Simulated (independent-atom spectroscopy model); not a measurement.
Calculated for a thin film: kinematic factor at the mean atomic weight, Rutherford cross section in the laboratory frame with L'Ecuyer screening, area = atoms × cross section. Energy loss, isotope splitting and nuclear resonances are left out, resolution is ideal, and atoms about as light as the ion give no peak. Conditions: 2.3 MeV ⁴He ions, scattering angle 150°.

**Question.** Which composition gives this spectrum?

| energy (keV) | relative intensity |
| --- | --- |
| 1782 | 24.1 |
| 2019 | 74.0 |
| 2065 | 100.0 |

In this model the signal per atom, relative to the largest, is 0.241 for the peak at 1782, 0.740 for the peak at 2019, 1.00 for the peak at 2065.

A. LaIn₆Ni₇
B. La₁₁In₉Ni₄
C. LaInNi
D. LaIn₆Ni₃

**Answer.** C. Assignments: 1782 Ni, 2019 In, 2065 La. Intensity over signal per atom gives Ni 24.1/0.241 ≈ 100, In 74.0/0.740 ≈ 100, La 100.0/1.00 ≈ 100, in the ratio 1 : 1 : 1.
